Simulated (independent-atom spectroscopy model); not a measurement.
## Angle-resolved photoemission from 0.45 nm BN on Al₂O₃

Model calculation of the angle-resolved photoelectron peak ratio of a uniform film on a substrate, with effective attenuation lengths from TPP-2M inelastic mean free paths (nominal band gaps) corrected for elastic scattering by the single-scattering albedo, Dirac-Hartree-Slater cross sections, magic-angle geometry in the dipole approximation. Angles are from the surface normal. Film BN (1.91 g/cm³) on Al₂O₃ (3.95 g/cm³), photon energy 9251.7 eV, peaks N 1s (film) and Al 1s (substrate).

Attenuation lengths: 17.3 nm for the film peak in the film, 15.3 nm for the substrate peak in the film and 12.7 nm in the substrate.

The ratio is R = R∞·[1 − exp(−d/(L_f cos θ))]/exp(−d/(L_s cos θ)), with L_f and L_s the first two lengths and R∞ = 0.1003 the ratio of the bulk signals, which holds the third.

| emission angle (°) | film/substrate ratio |
| --- | --- |
| 0 | 0.00265 |
| 10 | 0.00269 |
| 20 | 0.00283 |
| 30 | 0.00307 |
| 40 | 0.00348 |
| 45 | 0.00378 |
| 50 | 0.00417 |
| 55 | 0.00468 |
